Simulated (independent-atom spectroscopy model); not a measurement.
# X-ray reflectivity of SiO₂ / GaAs

Model calculation of the specular X-ray reflectivity by Parratt recursion with Névot-Croce roughness and Henke factors; no beam divergence or background; θ is the grazing angle of incidence, not 2θ. Photon energy 10000 eV; layers from the top.

```csv
layer,density (g/cm³),thickness (nm),roughness of its top (nm)
SiO₂,1.93,3.04,0.36
GaAs,5.32,substrate,0.56
```

```tsv
θ (°)	log₁₀ R
0.1	-0.01
0.15	-0.01
0.2	-0.02
0.25	-0.43
0.3	-1.34
0.35	-1.89
0.4	-2.36
0.45	-2.83
0.5	-3.34
0.55	-3.95
0.6	-4.66
0.65	-4.64
0.7	-4.30
0.75	-4.11
0.8	-4.01
0.85	-3.97
0.9	-3.97
0.95	-3.99
1	-4.04
1.05	-4.10
1.1	-4.18
1.15	-4.27
1.2	-4.38
1.25	-4.50
1.3	-4.64
1.35	-4.79
1.4	-4.95
1.45	-5.14
1.5	-5.35
1.55	-5.58
1.6	-5.84
1.65	-6.11
1.7	-6.36
1.75	-6.52
1.8	-6.52
1.85	-6.45
1.9	-6.38
1.95	-6.32
2	-6.29
2.05	-6.29
2.1	-6.30
2.15	-6.34
2.2	-6.38
2.25	-6.45
2.3	-6.52
2.35	-6.61
2.4	-6.70
2.45	-6.81
2.5	-6.92
2.55	-7.04
```

The reflectivity stays below one half from 0.25° on. Away from its ends the grid shows 2 minima deeper than 0.02 in log₁₀ R, and log₁₀ R is -7.0 at 2.55°.
